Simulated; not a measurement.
The relaxed structure here is a generated cell of WC: the first start was made by placing the elements on the sites of a structure type, and the end was not matched to a known phase here, so it may be hypothetical. Known forms of WC include space group No. 187.

A relaxed structure of WC. Calculation: PBEsol (plane waves to 420 eV, PAW, scalar-relativistic).

```xyz
4
Lattice="1.3952 -3.8595 0.0000 1.3952 3.8595 0.0000 0.0000 0.0000 3.7872" Properties=species:S:1:pos:R:3 pbc="T T T"
C      1.3952    -0.7757     0.9468
C      1.3952     0.7757     2.8404
W      1.3952    -2.9389     0.9468
W      1.3952     2.9389     2.8404
```

Question: Find the space group and the Wyckoff positions (tolerance 0.01 Å).

Answer: Space group Cmcm (No. 63); a = 2.790 Å, b = 7.719 Å, c = 3.787 Å, α = 90.00°, β = 90.00°, γ = 90.00°

```csv
atom,site,symmetry,x,y,z
C,4c,m2m,0.0000,0.3995,0.2500
W,4c,m2m,0.0000,0.1193,0.2500
```

Question: Give the shortest distances between elements (the closest pairs, up to four, under 3.6 Å).

Answer: C–W 2.16 Å; C–C 2.45 Å; W–W 2.64 Å.

* **Volume per atom**: 10.20 Å³
* **Band gap**: zero (metallic)
* **Density of states at the Fermi level**: about 0.34 states/eV/atom (0.05 eV Fermi–Dirac broadening, 18×18×12 k-mesh)

No spin polarisation in the result.

The run could not lose the symmetry of its start: the end is stationary, and may be a saddle point rather than a minimum.
